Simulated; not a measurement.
# Is this LiPb2 stable against decomposition?

All numbers below come from an electronic-structure code, DFT PBE, scalar-relativistic, plane waves, PAW. Settings: cutoff 420 eV, Γ-centred meshes spaced at most about 0.3 Å⁻¹, and about 0.25 Å⁻¹ or finer for metals (2π included), Gaussian smearing. No spin polarisation.

Formation energies are uncorrected and refer to the elements' standard structures at the same level.

All energies are static (0 K, no zero-point motion). These runs have no spin–orbit coupling, which can matter for Pb.

The competitors are the elements and 5 reference phases of this chemical system (from databases or known types: Li3Pb, Li7Pb2, Li8Pb3, LiPb, LiPb3), relaxed at the same level; some compounds that the Crystallography Open Database lists (Li10Pb3) aren't among them, so the margin is a lower bound.

The candidate was reached from: random cell.

```xyz
3
Lattice="3.4272 0.0000 0.0000 -1.7136 2.9681 0.0000 0.0000 0.0000 8.8935" Properties=species:S:1:pos:R:3 pbc="T T T"
Li    0.0000    0.0000    0.0000
Pb    0.0000    0.0000    2.8514
Pb    0.0000    0.0000    6.0421
```

Problem. Is it stable, and against what?

Solution. Not stable. Its formation energy is 0.075 eV/atom. The lowest competing mixture at this composition is this:

```json
{"phase": "Pb", "space group": "-", "source": "element", "share of atoms": "0.3333", "ΔE_f (eV/atom)": "-0.0066"}
{"phase": "LiPb", "space group": "Pm-3m (No. 221)", "source": "COD", "share of atoms": "0.6667", "ΔE_f (eV/atom)": "-0.280"}
```

The lowest database cell of Pb (-0.0066) lies slightly below the reference, hence the non-zero entry.

The mixture lies at -0.189 eV/atom, and the candidate lies at least 0.26 eV/atom above it. The candidate matches no cell in the subsets of the Crystallography Open Database and the Materials Project at hand. A phase this far over the hull is unlikely to be made.
